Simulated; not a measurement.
A relaxation computed with an electronic-structure code, from input to last step.

```yaml
crystal:
  lattice:
    - [6.589542607, 0.0, 0.0]
    - [0.0, 2.9098302221, 3.5614634494]
    - [0.0, -2.9098302221, 3.5614634494]
  atoms:
    - { symbol: Rb, position: [0.75, 0.3884987639, 0.6115012361] }
    - { symbol: Rb, position: [0.25, 0.6115012361, 0.3884987639] }
    - { symbol: Pt, position: [0.0, 0.9695958211, 0.9695958211] }
    - { symbol: Pt, position: [0.5, 0.9695958211, 0.9695958211] }
basis:
  ecutwfc: 420
kpoints:
  mp_grid: { grid: [4, 4, 4] }
hamiltonian:
  xc: pbe
scf:
  occupations: { method: gaussian, width: 0.1 }
  lower_state_search: "off"
output:
  forces: true
  stress: true
  eigenvalues: true
relax:
  adjacent_minimum: "off"
  f_tol: 0.04
  max_steps: 70
  cell: { stress_tol: 0.4 }
```

```bash
dft run input.yaml --threads 1 --pin off --max-ram 2560MiB --backend cpu --events-out ev --progress --plain --runs-dir out
```

Method: DFT PBE, scalar-relativistic, plane waves, PAW.

Of 23 frames 10 are shown, positions in Å and forces in eV/Å; the SCF threshold varies from step to step. Steps run on the plane waves of an earlier cell, with a Pulay correction in the pressure. The basis is chosen afresh for the last frame, the zero of the energies, and at times for earlier ones too; energy and pressure step there, also at an unchanged geometry. Here that happened at steps 13 (-62 meV/atom, 2.5 GPa), 20 (-15 meV/atom, 0.7 GPa); the frames before carry an error of that size.

```xyz
4
Lattice="6.5895 0.0000 0.0000 0.0000 2.9098 3.5615 0.0000 -2.9098 3.5615" Properties=species:S:1:pos:R:3:forces:R:3 pbc="T T T" step=1 free_energy_over_end_meV_per_atom=897.10 pressure_GPa=1.43
Rb    4.9422   -0.6489    3.5615    0.0000    1.8836    0.1613
Rb    1.6474    0.6489    3.5615    0.0000   -1.8836    0.1613
Pt    0.0000    0.0000    6.9064    0.0000    0.0000   -0.1614
Pt    3.2948    0.0000    6.9064    0.0000    0.0000   -0.1614
4
Lattice="6.0854 0.0000 0.0000 0.0000 3.0577 3.4757 0.0000 -3.0577 3.4757" Properties=species:S:1:pos:R:3:forces:R:3 pbc="T T T" step=3 free_energy_over_end_meV_per_atom=543.64 pressure_GPa=-1.30
Rb    4.5641   -0.3427    3.4853    0.0000    0.4257   -0.0436
Rb    1.5214    0.3427    3.4853    0.0000   -0.4257   -0.0436
Pt    0.0000    0.0000    6.7304    0.0000    0.0000    0.0438
Pt    3.0427    0.0000    6.7304    0.0000    0.0000    0.0438
4
Lattice="5.5469 0.0000 0.0000 0.0000 3.4030 3.1587 0.0000 -3.4030 3.1587" Properties=species:S:1:pos:R:3:forces:R:3 pbc="T T T" step=6 free_energy_over_end_meV_per_atom=376.27 pressure_GPa=0.26
Rb    4.1602   -0.4888    3.0643    0.0000   -0.3321   -0.0051
Rb    1.3867    0.4888    3.0643    0.0000    0.3321   -0.0051
Pt    0.0000    0.0000    6.2197    0.0000    0.0000    0.0052
Pt    2.7735    0.0000    6.2197    0.0000    0.0000    0.0052
4
Lattice="5.2900 0.0000 0.0000 0.0000 3.6878 3.0561 0.0000 -3.6878 3.0561" Properties=species:S:1:pos:R:3:forces:R:3 pbc="T T T" step=8 free_energy_over_end_meV_per_atom=275.90 pressure_GPa=0.65
Rb    3.9675   -0.8360    2.9331    0.0000   -0.1780    0.1098
Rb    1.3225    0.8360    2.9331    0.0000    0.1780    0.1098
Pt    0.0000    0.0000    6.0492    0.0000    0.0000   -0.1098
Pt    2.6450    0.0000    6.0492    0.0000    0.0000   -0.1098
4
Lattice="5.1527 0.0000 0.0000 0.0000 3.7739 3.1455 0.0000 -3.7739 3.1455" Properties=species:S:1:pos:R:3:forces:R:3 pbc="T T T" step=11 free_energy_over_end_meV_per_atom=253.33 pressure_GPa=0.06
Rb    3.8645   -0.9377    3.0646    0.0000   -0.0340   -0.0365
Rb    1.2882    0.9377    3.0646    0.0000    0.0340   -0.0365
Pt    0.0000    0.0000    6.1807    0.0000    0.0000    0.0364
Pt    2.5763    0.0000    6.1807    0.0000    0.0000    0.0364
4
Lattice="5.1255 0.0000 0.0000 0.0000 3.8040 3.1211 0.0000 -3.8040 3.1211" Properties=species:S:1:pos:R:3:forces:R:3 pbc="T T T" step=13 free_energy_over_end_meV_per_atom=189.86 pressure_GPa=2.56
Rb    3.8441   -0.9655    3.0271    0.0000   -0.0025   -0.0022
Rb    1.2814    0.9655    3.0271    0.0000    0.0025   -0.0022
Pt    0.0000    0.0000    6.1466    0.0000    0.0000    0.0023
Pt    2.5628    0.0000    6.1466    0.0000    0.0000    0.0023
4
Lattice="5.0304 0.0000 0.0000 0.0000 4.2371 3.0600 0.0000 -4.2371 3.0600" Properties=species:S:1:pos:R:3:forces:R:3 pbc="T T T" step=16 free_energy_over_end_meV_per_atom=69.52 pressure_GPa=1.27
Rb    3.7728   -1.2438    2.9681    0.0000   -0.0263   -0.0030
Rb    1.2576    1.2438    2.9681    0.0000    0.0263   -0.0030
Pt    0.0000    0.0000    6.0258    0.0000    0.0000    0.0030
Pt    2.5152    0.0000    6.0258    0.0000    0.0000    0.0030
4
Lattice="5.0083 0.0000 0.0000 0.0000 4.5217 2.9764 0.0000 -4.5217 2.9764" Properties=species:S:1:pos:R:3:forces:R:3 pbc="T T T" step=18 free_energy_over_end_meV_per_atom=31.10 pressure_GPa=0.38
Rb    3.7563   -1.4226    2.8915    0.0000   -0.0120   -0.0146
Rb    1.2521    1.4226    2.8915    0.0000    0.0120   -0.0146
Pt    0.0000    0.0000    5.8567    0.0000    0.0000    0.0147
Pt    2.5042    0.0000    5.8567    0.0000    0.0000    0.0147
4
Lattice="4.9944 0.0000 0.0000 0.0000 4.7602 2.9028 0.0000 -4.7602 2.9028" Properties=species:S:1:pos:R:3:forces:R:3 pbc="T T T" step=21 free_energy_over_end_meV_per_atom=4.37 pressure_GPa=0.36
Rb    3.7458   -1.5604    2.8147    0.0000    0.0017   -0.0005
Rb    1.2486    1.5604    2.8147    0.0000   -0.0017   -0.0005
Pt    0.0000    0.0000    5.7172    0.0000    0.0000    0.0005
Pt    2.4972    0.0000    5.7172    0.0000    0.0000    0.0005
4
Lattice="4.9871 0.0000 0.0000 0.0000 4.9057 2.8770 0.0000 -4.9057 2.8770" Properties=species:S:1:pos:R:3:forces:R:3 pbc="T T T" step=23 free_energy_over_end_meV_per_atom=0.00 pressure_GPa=0.02
Rb    3.7403   -1.6306    2.7895    0.0000    0.0025    0.0002
Rb    1.2468    1.6306    2.7895    0.0000   -0.0025    0.0002
Pt    0.0000    0.0000    5.6667    0.0000    0.0000   -0.0002
Pt    2.4936    0.0000    5.6667    0.0000    0.0000   -0.0002
```

The start is a random arrangement. At the end the space group is Cmcm (tolerance 0.05 Å).

It took 3.9 min on 1 thread of Arm Neoverse V1 (shared host), peak memory 0.36 GiB.

The k mesh is coarse. Spin–orbit coupling is left out, which can shift energies with elements as heavy as these.